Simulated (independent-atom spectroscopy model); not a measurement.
Calculated for a thin film: kinematic factor at the mean atomic weight, Rutherford cross section in the laboratory frame with L'Ecuyer screening, area = atoms × cross section. Energy loss, isotope splitting and nuclear resonances are left out, resolution is ideal, and atoms about as light as the ion give no peak. Conditions: 3 MeV ⁷Li ions, scattering angle 160°.

Question: Every element of the compound shows at least one peak. Which elements are present, and in what ratio?

```
energy (keV)  relative intensity
         882                14.8
        1068                21.8
        1226                60.1
        1484               100.0
```

In this model the signal per atom, relative to the largest, is 0.297 for the peak at 882, 0.437 for the peak at 1068, 0.601 for the peak at 1226, 1.00 for the peak at 1484.

Answer: K₂NaAlP₂. Assignments: 882 Na, 1068 Al, 1226 P, 1484 K. Intensity over signal per atom gives Na 14.8/0.297 ≈ 50, Al 21.8/0.437 ≈ 50, P 60.1/0.601 ≈ 100, K 100.0/1.00 ≈ 100, in the ratio 1 : 1 : 2 : 2.
